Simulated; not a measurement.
**Fields on a plane of PbI2 (space group R-3m)**

```xyz
3
Lattice="2.2806 1.3167 7.0948 -2.2806 1.3167 7.0948 0.0000 -2.6334 7.0948" Properties=species:S:1:pos:R:3 pbc="T T T"
Pb     0.0000     0.0000     0.0000
I      0.0000     0.0000    16.0700
I      0.0000     0.0000     5.2143
```

The slice is a (1 -1 0 2) plane (indices of the conventional cell) through the point (0.000, 0.000, 0.000) (fractional), spanned by u = [1 0 -1] and v = [010] in vectors of this cell: u (4.56 Å) and v (7.57 Å, at 90° to u). It covers one period; positions are fractions (u, v).

Atoms on it: Pb at (0.00, 0.00).

All values below come from r2SCAN+rVV10 (plane waves to 500 eV, PAW, scalar-relativistic). k mesh 9×9×9. Inside the PAW spheres the values are not all-electron values, and peaks at nuclei hang on which shells count as valence. PbI2 was relaxed with its symmetry unable to fall. Spin-orbit coupling is left out, though I and Pb are heavy.

```
|x-@#:...:#@-|
|@@@+::-::+@@|
|%#+::=*=::+#|
|-:...=#=...:|
|::. .:=:. .:|
|*=:  ...  :=|
|%#-       -#|
|+=:       :=|
|..         .|
|            |
|..         .|
|+=:       :=|
|%#-       -#|
|*=:  ...  :=|
|::. .:=:. .:|
|-:...=#=...:|
|%#+::=*=::+#|
|@@@+::-::+@@|
|x-@#:...:#@-|
|xx@%-. .-%@x|
```
Scale: ten equal steps from 0.00 (start of ' ') to 0.44 (end of '@'), in the order ' .:-=+*#%@'. Values: electron localisation function (ELF). The map has 12 points along u (one character each, u = 0 at the left) and 20 along v (v = 0 in the bottom row). Points within 0.5 Å of a nucleus are blanked (x), as the pseudised field means little there.

```
v \ u   0.00   0.17  0.33  0.50  0.67   0.83
-----  -----  -----  ----  ----  ----  -----
0.90       x  <-3.0   2.2   4.0   2.2  <-3.0
0.75     3.3    3.9   4.7   4.9   4.7    3.9
0.60     4.8    5.1   5.5   5.6   5.5    5.1
0.45     5.0    5.3   5.6   5.7   5.6    5.3
0.30     4.2    4.6   5.1   5.2   5.1    4.6
0.15   <-3.0   -1.6   3.3   4.2   3.3   -1.6
0.00       x      x   0.6   3.8   0.6      x
```

Values: electrostatic potential energy of an electron, from the cell's mean, in eV. Points within 1 Å of a nucleus are blanked (x), as the pseudised field means little there. Values under -3 eV are set to -3. The zero, the cell's mean, hangs on the PAW cores.
